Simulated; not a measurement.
Consider the following.

Ge:
Space group P6₃/mmc (No. 194); a = 4.0056 Å, b = 4.0056 Å, c = 6.6038 Å, α = 90.00°, β = 90.00°, γ = 120.00°

```csv
atom,site,symmetry,x,y,z
Ge,4f,3m.,0.3333,0.6667,0.0628
```

This is the HSE06-relaxed structure.

All from the unnamed program at the HSE06 level (PAW), unless another level is named. Give the band gap.

0.36 eV (direct).

What about the valence-band maximum?

at Γ.

Space group P6_3/mmc. This is hexagonal (lonsdaleite-type, 2H) germanium, a metastable form that has been grown in nanowires; the starting cell was built from the structure type, not taken from a measurement. It is not the phase usual at ambient conditions (space group No. 227). Symmetry was held in the HSE06 relaxation; whether a distortion lowers the energy is not shown. The hybrid was solved on a coarse mesh, the path and, where they were found, the r²SCAN edge points; its band edges are the extreme levels among these. Spin–orbit coupling is left out wherever it is not named.

Potentials: the later of the program's two PAW sets.
